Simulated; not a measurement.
Problem. Write an input for a single-point calculation of PaFe2 with PBEsol (scalar-relativistic), a cutoff of 420 eV (density cutoff 4 times that), a Γ-centred 8×8×8 mesh and Gaussian smearing of 0.05 eV, with collinear spin, starting moments 2.00, 2.50, 2.50 μB on the atoms in order. Forces, stress and eigenvalues are wanted, and also Löwdin populations. The structure:
```
CELL_PARAMETERS angstrom
-1.7679025075 1.7679025075 4.3270163729
1.7679025075 -1.7679025075 4.3270163729
1.7679025075 1.7679025075 -4.3270163729
ATOMIC_POSITIONS crystal
Pa 0.0000000000 0.0000000000 0.0000000000
Fe 0.3353000000 0.3353000000 0.0000000000
Fe 0.6647000000 0.6647000000 0.0000000000
```

Solution. 
```yaml
crystal:
  lattice:
    - [-1.7679025075, 1.7679025075, 4.3270163729]
    - [1.7679025075, -1.7679025075, 4.3270163729]
    - [1.7679025075, 1.7679025075, -4.3270163729]
  atoms:
    - { symbol: Pa, position: [0.0, 0.0, 0.0], spin: 2.0 }
    - { symbol: Fe, position: [0.3353, 0.3353, 0.0], spin: 2.5 }
    - { symbol: Fe, position: [0.6647, 0.6647, 0.0], spin: 2.5 }
basis:
  ecutwfc: 420
  ecutrho_ratio: 4
kpoints:
  mp_grid: { grid: [8, 8, 8] }
hamiltonian:
  xc: pbesol
scf:
  occupations: { method: gaussian, width: 0.05 }
output:
  forces: true
  stress: true
  eigenvalues: true
  populations: true
magnetization:
  spin_polarized: true
```

Run as written, it has 45 valence electrons, 1079 plane waves at Γ, 16 symmetry operations and 59 irreducible k-points; it took 25 SCF iterations in all. 

The start was a prototype's sites filled with these elements, not a measured cell.

Cost: the PBEsol single point behind this (3 atoms in its input) took 21 s (wall time) on 4 threads (processor not recorded). The program was a development build.
